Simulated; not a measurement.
A slice through hypothetical FeGe (rock salt). The slice is one period of a {100} plane (indices of the conventional cell) through atoms, with edges u (3.39 Å) and v (3.39 Å, at 90° to u); positions are given as fractions (u, v).

Calculation: PBEsol (plane waves to 420 eV, PAW, scalar-relativistic). k mesh 17×17×17. Near the nuclei the fields are pseudised (PAW); where an atom keeps semicore shells as valence, they peak there. FeGe was placed on the rocksalt prototype; in this space group it isn't among the measured cells at hand, so it is a hypothetical phase, unless it forms under other conditions; the measured ambient cells at hand have space group No. 198. FeGe was relaxed with its symmetry unable to fall. Relaxed FeGe ends ferromagnetic. Other magnetic orders were not checked, so this need not be the ground state.

```
|@%%##*=-:..           ..:-=*##%%|
|%%%#*+=-:..           ..:-=+*#%%|
|%##**+=::..           ..::=+**##|
|##**+=-:...           ...:-=+**#|
|**++=-::...           ...::-=++*|
|+===-::...................::-===|
|---:::.....................:::--|
|::::..........:::::..........:::|
|............:::::::::...........|
|..........:::-------:::.........|
|      ....::-==+++==-::....     |
|      ...::-=++***++=-::...     |
|      ...:-=+*##%##*+=-:...     |
|      ..::-=+#%%@%%#+=-::..     |
|      ..::-+*#%@@@%#*+-::..     |
|      ..::-+*#@@@@@#*+-::..     |
|      ..::-+*#%@@@%#*+-::..     |
|      ..::-=+#%%@%%#+=-::..     |
|      ...:-=+*##%##*+=-:...     |
|      ...::-=++***++=-::...     |
|      ....::-==+++==-::....     |
|..........:::-------:::.........|
|............:::::::::...........|
|::::..........:::::..........:::|
|---:::.....................:::--|
|+===-::...................::-===|
|**++=-::...           ...::-=++*|
|##**+=-:...           ...:-=+**#|
|%##**+=::..           ..::=+**##|
|%%%#*+=-:..           ..:-=+*#%%|
|@%%##*=-:..           ..:-=*##%%|
|@@%%#*+-:..           ..:-+*#%%@|
```
Scale: ten equal steps from -0.73 (start of ' ') to 1.75 (end of '@'), in the order ' .:-=+*#%@'. Values: log₁₀ of the valence density in e/Å³. The map has 32 points along u (one character each, u = 0 at the left) and 32 along v (v = 0 in the bottom row). The scale is logarithmic, as a density can span decades between atoms and voids.

Problem. Locate and name the atoms in the plane.

Solution. Ge at (0.50, 0.50); Fe at (0.00, 0.00).
